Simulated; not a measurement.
This input for fluorite-structured CmCl2 was spoiled on purpose:

```yaml
crystal:
  lattice:
    - [0.0, 3.3222889198, 3.3222889198]
    - [3.3222889198, 0.0, 3.3222889198]
    - [3.3222889198, 3.3222889198, 0.0]
  atoms:
    - { symbol: Cm, position: [0.0, 0.0, 0.0], spin: 2.0 }
    - { symbol: Cl, position: [0.25, 0.25, 0.25] }
    - { symbol: Cl, position: [0.75, 0.75, 0.75] }
basis:
  ecutwfc: 420
  ecutrho_ratio: 4
kpoints:
  mp_grid: { grid: [8, 8, 8] }
hamiltonian:
  xc: pbesol
scf:
  occupations: { method: gaussian, width: 0.05 }
  max_iter: 80
output:
  forces: true
  stress: true
```

Launched as:
```sh
dft run input.yaml --threads 4 --pin off --max-ram 4096MiB --backend cpu --events-out ev --progress --plain --runs-dir out
```

Task: What is wrong with it?

Result: A moment without spin polarisation. Against the sound input: magnetization: {"spin_polarized": true} → null; crystal.atoms[0].spin: 2.0 (the cap on iterations is only a precaution).

What the program printed:

```
Error: inconsistent input (magnetization.spin_polarized): false but per-atom `spin:`, `per_species`, `initial_magnetization`, `magnetic_field`, or `spin_locking` is set
```

The input was refused before any iteration.  The run before the change (PBEsol, 420 eV, 8×8×8 mesh) gave:

```tsv
run	P (GPa)	gap on the mesh (eV)	cell moment (μB)	largest force component (eV/Å)
sound	0.0	metal	6.41	0.000
```

This is a trial structure made by placing the elements on a prototype's sites, so it needn't be the stable form.

Of that run: Without a U or exact exchange the f states pile up at the Fermi level, so the metal found here may be the functional's error. Only parallel moments were tried, so the real magnetic order may be another.

The open shells may stand above their lowest state.
